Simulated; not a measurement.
CdAu$_{3}$ (Cu3Au type)

```xyz
4
Lattice="4.1197 0.0000 0.0000 0.0000 4.1197 0.0000 0.0000 0.0000 4.1197" Properties=species:S:1:pos:R:3 pbc="T T T"
Cd     0.0000     0.0000     0.0000
Au     0.0000     2.0598     2.0598
Au     2.0598     0.0000     2.0598
Au     2.0598     2.0598     0.0000
```

The relaxed cell is deformed in two ways at once: its volume V is scaled, and at that volume it is stretched along z (the c axis of the conventional cell) so that c/a changes. Fractional atomic positions are held.

The numbers are results of PBEsol (plane waves to 420 eV, PAW, scalar-relativistic), not measurements. k mesh 11×11×11 (Γ-centred), Fermi-Dirac smearing 0.05 eV. Stress and pressure are positive under compression. With partly filled bands, the response to shear is sensitive to the k mesh, so small differences along c/a are uncertain. CdAu3 was relaxed with its symmetry unable to fall. Spin-orbit coupling is left out, though Au is heavy. The relaxation of CdAu3 began in P4/mmm and ended in this group. This structure of CdAu3 comes from the Materials Project and wasn't matched to a measured cell, so whether it has been observed is unchecked. The last digit holds for this mesh only.

Changes of σxx (GPa) from the point V/V₀ = 1.000, (c/a)/(c/a)₀ = 1.000 when one coordinate moves alone (two changes are said to add if the coupling is within 5 % of the smaller one, nearly so within 20 %):

```json
[
 {"point": "V/V₀ = 1.000, (c/a)/(c/a)₀ = 0.880", "change": "-0.39"},
 {"point": "V/V₀ = 1.000, (c/a)/(c/a)₀ = 0.940", "change": "-0.49"},
 {"point": "V/V₀ = 0.960, (c/a)/(c/a)₀ = 1.000", "change": "6.76"},
 {"point": "V/V₀ = 0.980, (c/a)/(c/a)₀ = 1.000", "change": "3.15"},
 {"point": "V/V₀ = 1.020, (c/a)/(c/a)₀ = 1.000", "change": "-2.75"},
 {"point": "V/V₀ = 1.040, (c/a)/(c/a)₀ = 1.000", "change": "-5.15"},
 {"point": "V/V₀ = 1.000, (c/a)/(c/a)₀ = 1.060", "change": "0.96"},
 {"point": "V/V₀ = 1.000, (c/a)/(c/a)₀ = 1.120", "change": "2.36"}
]
```

Q: Do the two effects add at V/V₀ = 0.980, (c/a)/(c/a)₀ = 1.120? Give the computed change.

A: The sum of the single changes is 3.15 + (2.36) = 5.51; the calculation gives 5.78, so the coupling contributes 0.27 (under 20 % of the smaller single change, nearly additive).

(A scan under strain: stresses follow from slopes of the energy per volume, elastic moduli from its curvatures.)
